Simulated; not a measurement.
With DFT-r²SCAN with PAW potentials, InBi in the tetragonal phase (P4/nmm; In on 2a, Bi on 2c) relaxes to a = 4.861 Å, c = 5.353 Å. Its formation energy from the elements is -0.025 eV/atom, with no fitted shifts.

Electronic character: metallic (no gap).

The bulk modulus is 237 kbar. Bader charges are In +0.26, Bi -0.26 e.

The first step of the workflow began from a Materials Project structure, measured or hypothetical; the Crystallography Open Database files this formula in space group No. 129, but the cells were not matched. Its standing as an ambient phase is unchecked. The r²SCAN relaxation kept the symmetry of its start; its stability against distortions is not shown here. Axis ratios of metals converge slowly with the k-mesh, so a and c are less sure than the volume. The references are the lowest solids computed at this level, not always the standard phases. Scalar-relativistic: spin–orbit coupling is off unless named, which matters more the heavier the elements.

Potentials: the later of the program's two PAW sets.
